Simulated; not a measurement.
All numbers below come from DFT PBE, scalar-relativistic, plane waves, PAW. All cells share a 420 eV cutoff and Γ-centred k meshes spaced about 0.3 Å⁻¹ or finer (0.25 for metals, 2π included). No spin polarisation in the final relaxations.

All energies are static (0 K, no zero-point motion). All come from trial cells, and lower structures may exist.

Question: Order these relaxed structures of Zn3P2 by energy, lowest first, with the energy over the lowest of them.
A. Space group R-3m (No. 166), trigonal, a = 6.619 Å, c = 9.601 Å. Zn has 2 P at 2.26 Å; P is surrounded by 3 Zn at 2.26 Å.
B. Space group Pn-3m (No. 224), cubic, a = 5.709 Å. Zn has 4 P at 2.47 Å and 4 Zn at 2.85 Å; P has 6 Zn at 2.47 Å.
C. Space group R32 (No. 155), trigonal, a = 6.213 Å, c = 8.016 Å. Around Zn lie 2 P at 2.40 Å, 2 P at 2.62 Å and 4 Zn at 2.77–2.86 Å; P has 3 Zn at 2.40 Å and 3 Zn at 2.62 Å.

Answer: C (0 meV/atom), B (71 meV/atom), A (104 meV/atom). Forms: C R32; B Pn-3m; A R-3m. Counting P atoms around Zn (those within 1.25 times the shortest such distance or 1.15 times the sum of covalent radii; a plus sign parts nearer from farther groups): C has Zn 2+2; B has Zn 4; A has Zn 2.

No dispersion correction is applied, so the spacing and binding between layers, chains or molecules are poorly described (R-3m), and this can change margins and order among such cells. With atoms moved at random, R32 came back. Without a clear test, and held by symmetry: Pn-3m and R-3m. The Pn-3m cell has the structure into which a cell as deposited in COD relaxes. Some types were kept out of the candidates beforehand, so the set may lack a known form.

Timing: 8 of the runs behind this (PBE cell relaxation; inputs of 5 to 10 atoms) needed 17 to 75 s of wall time each (median 42 s), on one thread of Arm Neoverse V1. Launch command: `dft run input.yaml --threads 1 --pin off --max-ram 2560MiB --backend cpu --events-out ev --progress --plain --runs-dir out`. The hosts were shared, so the times are rough. The program was a development build.
